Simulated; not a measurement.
Here is the system:

MgTe:
Space group P4/nmm, origin choice 1 (No. 129); a = 5.531 Å, b = 5.531 Å, c = 4.601 Å, α = 90.00°, β = 90.00°, γ = 90.00°

```tsv
atom	site	symmetry	x	y	z
Mg	2c	4mm	0.5000	0.0000	0.1065
Te	2a	-4m2	0.0000	0.0000	0.0000
```

This is the LDA-relaxed structure.

Q: All from the unnamed program at the LDA level (PAW), unless another level is named. Give the electronic character.

A: metallic (no gap).

Q: Give the density of states at the Fermi level.

A: 0.11 states/eV per atom (mean over ±0.08 eV).

Q: Predict the formation energy from the elements (no fitted shifts).

A: -0.40 eV/atom.

A made-up cell: these elements were put on the sites of a structure type; neither database checked (COD, Materials Project) lists it. COD files the formula under space group No. 186. Its standing as an ambient phase is unchecked. Symmetry was held in the LDA relaxation; its stability against distortions is not shown here. A crystal of weakly bound layers computed without a dispersion correction: the cell and the soft elastic constants depend strongly on that. The references are the lowest solids computed at this level, not always the standard phases. Scalar-relativistic: spin–orbit coupling is off unless named, which matters more the heavier the elements.

Potentials: the earlier of the program's two PAW sets. The files were generated under PBE; for other functionals the program regenerates the frozen cores, and for LDA and PBEsol the local potential too.
